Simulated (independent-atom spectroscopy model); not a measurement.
Model calculation of the refractive index n = 1 − δ + i β from Henke atomic scattering factors, independent atoms; the tables cover 30 eV to 30 keV.

The intended calculation: CaWO₃, density 7.063 g/cm³, photon energy 929.7 eV.

Question: This was typed. What does the program do?

```yaml
formula: CaWO3
density: -7.063   # g/cm3
photon_energy: 929.7   # eV
```

Answer: It refuses the input: density must be positive. The density has a minus sign. The sound input gives δ = 1.119e-03 and β = 3.678e-04.
